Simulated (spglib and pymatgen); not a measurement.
**FeSi structure problem**

FeSi: cubic, a = 4.4022 Å, b = 4.4022 Å, c = 4.4022 Å, α = 90.00°, β = 90.00°, γ = 90.00°.

Task: Give the spacings of the planes (3 -2 2) and (3 -1 0) and the angle between them.

Result: d(3 -2 2) = 1.068 Å, d(3 -1 0) = 1.392 Å, angle between normals 32.5°; both lie in the zone [263].

Task: Give the spacings of the planes (120) and (1 -2 1) and the angle between them.

Result: d(120) = 1.969 Å, d(1 -2 1) = 1.797 Å, angle between normals 123.2°; both lie in the zone [2 -1 -4].

Task: Give the spacings of the planes (313) and (-1 3 -2) and the angle between them.

Result: d(313) = 1.010 Å, d(-1 3 -2) = 1.177 Å, angle between normals 111.6°; both lie in the zone [-11 3 10].

Structure: Materials Project mp-871, relaxed with DFT. By spglib and pymatgen, symprec 0.01 Å.
